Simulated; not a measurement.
Task: Name crystals whose computed values (LDA (plane waves, PAW)) fall in these windows: Θ_D (K) 440 to 580; B₀ by P(V) fit (GPa) 130 to 160.

Result: 

| crystal | Θ_D (K) | B₀ by P(V) fit (GPa) |
|---|---|---|
| TiSi, Cmmm (Ti on 2b, Si on 2d) | 512 | 147 |
| YOF, R-3m (Y on 6c, O on 6c, F on 6c) | 525 | 158 |
Others may fit too.

Standing as an ambient phase not checked: TiSi, Cmmm (Ti on 2b, Si on 2d); YOF, R-3m (Y on 6c, O on 6c, F on 6c). All cells were relaxed under the symmetry of their starts (and spin orders); stability against distortions was not tested throughout. Named crystals with no word on spin ran without spin polarisation. Spin–orbit coupling is left out wherever it is not named.

Potentials: the earlier of the program's two PAW sets. The files were generated under PBE; for other functionals the program regenerates the frozen cores, and for LDA and PBEsol the local potential too.
